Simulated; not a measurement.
Tc (dhcp (α-La type)), relaxed with LDA (plane waves, PAW): a = b = 2.709 Å, c = 8.670 Å, α = β = 90.00°, γ = 120.00°.

Task: The same phase is relaxed and computed with PBE+D3(BJ) in the same code. What is the cell now?

Result: a = b = 2.729 Å, c = 8.744 Å, α = β = 90.00°, γ = 120.00°.

Not the usual ambient phase: Tc, dhcp (α-La type). All cells were relaxed under the symmetry of their starts (and spin orders); stability against distortions was not tested throughout. Rows with no word on spin ran without spin polarisation. Spin–orbit coupling is left out wherever it is not named.

Potentials: the later of the program's two PAW sets.

The program is a plane-wave DFT code.
